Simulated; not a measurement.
TaN (rock salt), relaxed with LDA (plane waves, PAW): a = 4.3476 Å, b = 4.3476 Å, c = 4.3476 Å, α = 90.00°, β = 90.00°, γ = 90.00°.

| Item | Value |
|---|---|
| ΔH_f (eV/atom) | -1.23 |
| B₀ by P(V) fit (GPa) | 376 |
| K_Hill (GPa) | 376 |
| G_Hill (GPa) | 144 |
| highest Γ mode, no LO–TO term (cm⁻¹) | 424 |
| Θ_D (K) | 465 |

**Question.** The same phase is relaxed and computed with PBEsol in the same code. What are the cell and these values now?

**Answer.** a = b = c = 4.3747 Å, α = β = γ = 90.00°.

- ΔH_f (eV/atom) = -1.04
- B₀ by P(V) fit (GPa) = 357
- K_Hill (GPa) = 357
- G_Hill (GPa) = 135
- highest Γ mode, no LO–TO term (cm⁻¹) = 411
- Θ_D (K) = 452

All cells were relaxed under the symmetry of their starts (and spin orders); stability against distortions was not tested throughout. Rows with no word on spin ran without spin polarisation. Scalar-relativistic: spin–orbit coupling is off unless named, which matters more the heavier the elements.

Potentials: the earlier of the program's two PAW sets. The files were generated under PBE; for other functionals the program regenerates the frozen cores, and for LDA and PBEsol the local potential too.

The program is a plane-wave DFT code.

Formation energies count from the lowest solids of the elements computed at the same level, not from gases.
